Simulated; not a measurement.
CdCl2:
Space group R-3m, hexagonal axes (No. 166); a = b = 3.8602 Å, c = 18.2298 Å, α = β = 90.00°, γ = 120.00°

```
atom  site  symmetry       x       y       z
----  ----  --------  ------  ------  ------
Cd      3a       -3m  0.0000  0.0000  0.0000
Cl      6c        3m  0.0000  0.0000  0.2549
```
(The calculation used a cell of 3 atoms; values per cell refer to that cell.)

Relaxed at zero pressure with DFT-r²SCAN with PAW potentials.

Question: The volume is raised by 6 % and shape and atoms relax at that volume. What pressure results, and how do the axes share the change?

Answer: -0.3 GPa; a 0.3 %, b 0.3 %, c 5.5 %; the energy rises by 2 meV/atom.

Question: The gap sampled on the k-mesh is 4.22 eV before. And after?

Answer: 4.32 eV.

Question: Give the new structure.

Answer: 
Space group R-3m, hexagonal axes (No. 166); a = b = 3.8699 Å, c = 19.2268 Å, α = β = 90.00°, γ = 120.00°

```csv
atom,site,symmetry,x,y,z
Cd,3a,-3m,0.0000,0.0000,0.0000
Cl,6c,3m,0.0000,0.0000,0.2590
```

The phase is kept; no other phase was compared at this pressure.

The cell is a constructed one: a structure type filled with these elements; the Crystallography Open Database files this formula in space group No. 166, but the cells were not matched. Its standing as an ambient phase is unchecked. The cell was relaxed with r²SCAN under the symmetry of its start; its stability against distortions is not shown here. A crystal of weakly bound layers computed without a dispersion correction: the cell and the soft elastic constants depend strongly on that. Scalar-relativistic: spin–orbit coupling is off unless named, which matters more the heavier the elements.

Potentials: the later of the program's two PAW sets.
